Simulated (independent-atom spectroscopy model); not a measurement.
Calculated: specular X-ray reflectivity by Parratt recursion with Névot-Croce roughness and Henke factors; no beam divergence or background; θ is the grazing angle of incidence, not 2θ. Photon energy 6930.3 eV (λ = 1.7890 Å).

Task: A film of TiSi₂ lies on SiC (density 3.21 g/cm³, roughness 0.65 nm). What thickness, density and surface roughness give this curve?

(θ (°), log₁₀ R): (0.080, -0.01), (0.110, -0.02), (0.140, -0.03), (0.170, -0.03), (0.200, -0.04), (0.230, -0.06), (0.260, -0.07), (0.290, -0.11), (0.320, -0.24), (0.350, -0.71), (0.380, -1.01), (0.410, -1.16), (0.440, -1.51), (0.470, -1.67), (0.500, -1.67), (0.530, -1.83), (0.560, -2.10), (0.590, -2.20), (0.620, -2.17), (0.650, -2.26), (0.680, -2.47), (0.710, -2.63), (0.740, -2.61), (0.770, -2.61), (0.800, -2.73), (0.830, -2.93), (0.860, -3.01), (0.890, -2.97), (0.920, -2.98), (0.950, -3.12), (0.980, -3.30), (1.010, -3.34), (1.040, -3.29), (1.070, -3.31), (1.100, -3.45), (1.130, -3.61), (1.160, -3.63), (1.190, -3.58), (1.220, -3.61), (1.250, -3.74), (1.280, -3.89), (1.310, -3.90), (1.340, -3.86), (1.370, -3.88), (1.400, -4.01), (1.430, -4.15), (1.460, -4.16), (1.490, -4.12), (1.520, -4.14), (1.550, -4.25)

Result: The curve was made with thickness 33.1 nm, density 3.84 g/cm³ and roughness 0.49 nm. In a fit the fringe spacing fixes the thickness, the fringe contrast, and the critical angle where the film's is the higher one, the density, and the decay at high angle the roughness. Three successive clear minima on this grid, from 1.16° to 1.46°, give λ/(2Δsin θ) ≈ 34 nm without a refraction correction.
